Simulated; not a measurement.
Input:

Input:
```yaml
crystal:
  lattice:
    - [5.2362436468, 1.9864692288, 0.0]
    - [-5.2362436468, 1.9864692288, 0.0]
    - [-1.5445278448, 0.0, 7.1476287237]
  atoms:
    - { symbol: La, position: [0.8341240709, 0.1658759291, 0.2032963759] }
    - { symbol: La, position: [0.1658759291, 0.8341240709, 0.7967036241] }
    - { symbol: Co, position: [0.5394322017, 0.4605677983, 0.1547614434] }
    - { symbol: Co, position: [0.4605677983, 0.5394322017, 0.8452385566] }
    - { symbol: N, position: [0.366058987, 0.633941013, 0.0255448457] }
    - { symbol: N, position: [0.633941013, 0.366058987, 0.9744551543] }
    - { symbol: N, position: [0.6051632722, 0.3948367278, 0.3808029471] }
    - { symbol: N, position: [0.3948367278, 0.6051632722, 0.6191970529] }
    - { symbol: N, position: [0.3496230715, 0.6503769285, 0.4587228974] }
    - { symbol: N, position: [0.6503769285, 0.3496230715, 0.5412771026] }
kpoints:
  mp_grid: { grid: [8, 8, 4] }
basis: { xc_grid: 2 }
hamiltonian:
  xc: lda
  pseudopotentials: { kind: paw }
scf:
  occupations: { method: gaussian, width: 0.01 }
relax:
  f_tol: 0.002
  max_steps: 60
  cell: { stress_tol: 0.015 }
output: { eigenvalues: true }
```

Output (shortened):

```
Pseudopotential: La, paw, valence charge 11
Pseudopotential: Co, paw, valence charge 17
Pseudopotential: N, paw, valence charge 5
Functional definition: SPW92
Crystal: 10 atoms, lattice volume = 148.694 Å³
Basis set: ecut = 420 eV, 2913 PW (Γ), exchange–correlation on 80×80×100 points (8 copies of the dense FFT grid, shifted against one another)
Bands: 53, of which v1, the nominal top of the filled ones, is band 43 counted from 1 (42 counted from 0)
Symmetry: 4 space group operations
Space group: C2/m (ITA 12), of the structure as read, at distance tolerance 5.3e-5 Å
k-points: 78 of 256
SCF 1 converged in 11 iterations: F = -24527.440050 eV  dr2 = 9.95e-8
relax step   1: F+E_penalty+E_count = -24527.44004985 eV  Δ(F+E_penalty+E_count) = +0.000e0 eV  max|allowed force component| = 3.258e-3 eV/Å  Δτ_max = 0.0000 Å  P = -0.010 GPa  Ω = 148.694 Å³  (11 SCF iters, dr2 threshold 1.00e-7 eV, accepted)
Crystal: 10 atoms, lattice volume = 148.622 Å³
SCF 2 converged in 9 iterations: F = -24527.440320 eV  dr2 = 6.70e-9
relax step   2: F+E_penalty+E_count = -24527.44032006 eV  Δ(F+E_penalty+E_count) = -2.702e-4 eV  max|allowed force component| = 8.176e-3 eV/Å  Δτ_max = 0.0041 Å  P = +0.017 GPa  Ω = 148.622 Å³  energy of the carried Pulay correction = +2.509e-4 eV  (9 SCF …
Crystal: 10 atoms, lattice volume = 148.659 Å³
SCF 3 converged in 8 iterations: F = -24527.440220 eV  dr2 = 3.49e-10
relax step   3: F+E_penalty+E_count = -24527.44022022 eV  Δ(F+E_penalty+E_count) = +9.984e-5 eV  max|allowed force component| = 3.474e-3 eV/Å  Δτ_max = 0.0014 Å  P = +0.006 GPa  Ω = 148.659 Å³  energy of the carried Pulay correction = +1.215e-4 eV  (8 SCF …
Crystal: 10 atoms, lattice volume = 148.658 Å³
SCF 4 converged in 8 iterations: F = -24527.440224 eV  dr2 = 1.27e-10
relax step   4: F+E_penalty+E_count = -24527.44022420 eV  Δ(F+E_penalty+E_count) = -3.985e-6 eV  max|allowed force component| = 7.097e-3 eV/Å  Δτ_max = 0.0005 Å  P = +0.010 GPa  Ω = 148.658 Å³  energy of the carried Pulay correction = +1.262e-4 eV  (8 SCF …
Crystal: 10 atoms, lattice volume = 148.662 Å³
SCF 5 converged in 11 iterations: F = -24527.440213 eV  dr2 = 6.03e-12
relax step   5: F+E_penalty+E_count = -24527.44021331 eV  Δ(F+E_penalty+E_count) = +6.906e-6 eV  max|allowed force component| = 2.030e-3 eV/Å  Δτ_max = 0.0003 Å  P =  0.000 GPa  Ω = 148.662 Å³  energy of the carried Pulay correction = +1.109e-4 eV  (11 SCF iters, accepted)
Crystal: 10 atoms, lattice volume = 148.623 Å³
SCF 6 converged in 10 iterations: F = -24527.440356 eV  dr2 = 4.07e-11
relax step   6: F+E_penalty+E_count = -24527.44035646 eV  Δ(F+E_penalty+E_count) = -1.431e-4 eV  max|allowed force component| = 3.577e-3 eV/Å  Δτ_max = 0.0013 Å  P = +0.021 GPa  Ω = 148.623 Å³  energy of the carried Pulay correction = +2.480e-4 eV  (10 SCF …
Crystal: 10 atoms, lattice volume = 148.668 Å³
SCF 7 converged in 7 iterations: F = -24527.440206 eV  dr2 = 2.70e-9
relax step   7: F+E_penalty+E_count = -24527.44020551 eV  Δ(F+E_penalty+E_count) = +1.510e-4 eV  max|allowed force component| = 2.442e-3 eV/Å  Δτ_max = 0.0007 Å  P = -0.004 GPa  Ω = 148.668 Å³  energy of the carried Pulay correction = +9.177e-5 eV  (7 SCF …
Crystal: 10 atoms, lattice volume = 148.663 Å³
SCF 8 converged in 7 iterations: F = -24527.440223 eV  dr2 = 7.21e-11
relax step   8: F+E_penalty+E_count = -24527.44022308 eV  Δ(F+E_penalty+E_count) = -1.757e-5 eV  max|allowed force component| = 8.896e-4 eV/Å  Δτ_max = 0.0001 Å  P = -0.002 GPa  Ω = 148.663 Å³  energy of the carried Pulay correction = +1.085e-4 eV  (7 SCF …
Crystal: 10 atoms, lattice volume = 148.663 Å³
SCF 9 converged in 8 iterations: F = -24527.440003 eV  dr2 = 8.49e-12
relax step   9: F+E_penalty+E_count = -24527.44000294 eV  Δ(F+E_penalty+E_count) = +2.201e-4 eV  max|allowed force component| = 8.396e-4 eV/Å  Δτ_max = 0.0000 Å  P = -0.003 GPa  Ω = 148.663 Å³  stress off target by 6.66e-2 GPa  SCF on the basis re-selected at …
Crystal: 10 atoms, lattice volume = 148.683 Å³
SCF 10 converged in 8 iterations: F = -24527.439894 eV  dr2 = 1.20e-9
relax step  10: F+E_penalty+E_count = -24527.43989395 eV  Δ(F+E_penalty+E_count) = +1.090e-4 eV  max|allowed force component| = 1.365e-3 eV/Å  Δτ_max = 0.0023 Å  P = +0.001 GPa  Ω = 148.683 Å³  energy of the carried Pulay correction = -1.340e-4 eV  (8 SCF …
Crystal: 10 atoms, lattice volume = 148.683 Å³
SCF 11 converged in 8 iterations: F = -24527.440026 eV  dr2 = 6.79e-12
relax step  11: F+E_penalty+E_count = -24527.44002599 eV  Δ(F+E_penalty+E_count) = -1.320e-4 eV  max|allowed force component| = 1.352e-3 eV/Å  Δτ_max = 0.0000 Å  P = +0.002 GPa  Ω = 148.683 Å³  stress off target by 8.67e-3 GPa  SCF on the basis re-selected at …
SCF converged after 8 iterations
Free energy (F): -24527.440026 eV
Harris-Foulkes:  -24527.440026 eV  (|F-HF|=0.00e0)
Internal energy: -24527.440026 eV  (E = F + TS)
E sigma→0 (E₀):  -24527.440026 eV
Fermi energy:    10.499296 eV
--- Per-component energies (eV) ---
  E_band       = -878.539806
  E_kinetic    = 2077.678221
  E_local      = -12024.043403  (includes V_loc(G=0)·N_el)
  E_nonlocal   = 1408.306942
  E_hartree    = 5025.923691
  E_xc         = -944.956779
  E_vxc        = -1155.076550  (∫ρ·V_xc dr)
  E_paw        = -14104.202444  (= ΣΔE_a)
  E_vpaw       = -1237.253311  (= ΣTr[D̂ρ^β])
  E_aug_tail   = 0.000651  (compensation charges beyond the density's cutoff)
  E_ewald      = -5968.109103
  E_core_change = 1.962198  (= ΣΔE_core)
  E_smearing   =  0.000000  (= −TS)
  E_closure    = 0.000000  (closes the sum)
  Σ components = -24527.440026   (vs F -24527.440026, Δ=0.00e0)
--- Forces (eV/Å), atoms counted from 1 ---
  atom   1  La    -0.00048335     0.00000000     0.00009757
  atom   2  La     0.00048335     0.00000000    -0.00009757
  atom   3  Co     0.00055374     0.00000000    -0.00059887
  atom   4  Co    -0.00055374     0.00000000     0.00059887
  atom   5  N     -0.00059745     0.00000000     0.00030710
  atom   6  N      0.00059745     0.00000000    -0.00030710
  atom   7  N      0.00031593     0.00000000    -0.00132229
  atom   8  N     -0.00031593     0.00000000     0.00132229
  atom   9  N     -0.00018957     0.00000000    -0.00135215
  atom  10  N      0.00018957     0.00000000     0.00135215
  max |Σ_I F_I| component: 0.00e0 eV/Å
--- Stress (GPa, compression-positive) ---
        0.001870       0.000000      -0.004518
        0.000000      -0.002698       0.000000
       -0.004518       0.000000       0.005663
  P = ⅓ Tr σ = 0.0016 GPa (0.016 kbar)
--- Band table (eV; the first three rows and the last of 78) ---
  k-point 0: bands = ["-84.3141", "-84.2762", "-48.8366", "-48.5703", "-48.1004", "-48.0646", "-47.2976", "-47.2687", "-21.9181", "-21.8059", "-12.6039", "-12.2454", "-7.0273", "-6.4305", "-5.7642", "-5.6638", "-5.4944", "-5.4144", "-3.1642", "-3.1556", …
  k-point 1: bands = ["-84.3141", "-84.2762", "-48.8366", "-48.5703", "-48.1004", "-48.0646", "-47.2976", "-47.2687", "-21.9164", "-21.8077", "-12.6025", "-12.2469", "-7.0254", "-6.4257", "-5.7635", "-5.6632", "-5.4746", "-5.4150", "-3.3193", "-3.1406", …
  k-point 2: bands = ["-84.3141", "-84.2762", "-48.8366", "-48.5703", "-48.1004", "-48.0646", "-47.2976", "-47.2687", "-21.9147", "-21.8095", "-12.6011", "-12.2486", "-7.0234", "-6.4227", "-5.7584", "-5.6627", "-5.4557", "-5.4156", "-3.4383", "-3.1526", …
  k-point 77: bands = ["-84.3141", "-84.2762", "-48.8366", "-48.5703", "-48.1004", "-48.0646", "-47.2976", "-47.2687", "-21.9120", "-21.8067", "-12.4451", "-12.4236", "-6.9708", "-6.6572", "-5.8080", "-5.6561", "-5.4806", "-5.4217", "-3.3257", "-2.7696", …
--- Relaxed structure (9 steps of the walk, 8 accepted, 2 SCFs on fresh bases) ---
  F+E_penalty+E_count = -24527.44002599 eV   max|allowed force component| = 1.352e-3 eV/Å   (the final SCF, on the basis selected at the relaxed cell)
  cell:  # Å, volume = 148.6830 Å³
    - [5.235947722834585, 1.9862852682333978, 0.003607193995886519]
    - [-5.235947722834585, 1.9862852682333978, -0.003607193995886519]
    - [-1.5395166291287201, 0.0, 7.147099647025087]
  atoms:
    - { symbol: La, position: [0.8339140279010446, 0.16608597209895523, 0.20331660765869325] }
    - { symbol: La, position: [0.16608597209895526, 0.8339140279010446, 0.7966833923413066] }
    - { symbol: Co, position: [0.5393185630027102, 0.46068143699728975, 0.1547379651410194] }
    - { symbol: Co, position: [0.4606814369972897, 0.5393185630027102, 0.8452620348589807] }
    - { symbol: N, position: [0.3660486665986787, 0.6339513334013215, 0.02563878965000545] }
    - { symbol: N, position: [0.6339513334013216, 0.36604866659867863, 0.9743612103499946] }
    - { symbol: N, position: [0.6050437820039422, 0.39495621799605785, 0.3806770646602372] }
    - { symbol: N, position: [0.3949562179960578, 0.6050437820039422, 0.6193229353397628] }
    - { symbol: N, position: [0.34960999488953376, 0.6503900051104663, 0.4589482138954723] }
    - { symbol: N, position: [0.6503900051104663, 0.34960999488953365, 0.5410517861045276] }
```

Cost: about 14 core-minutes (a rough figure) on shared cores.

The first step of the workflow began from a Materials Project structure, measured or hypothetical; the Crystallography Open Database copy checked does not list it. Its standing as an ambient phase is unchecked. Symmetry was held in the LDA relaxation; whether a distortion lowers the energy is not shown. The run is not spin-polarised. Spin–orbit coupling is left out wherever it is not named.

Potentials: the later of the program's two PAW sets.

The program is a plane-wave DFT code.
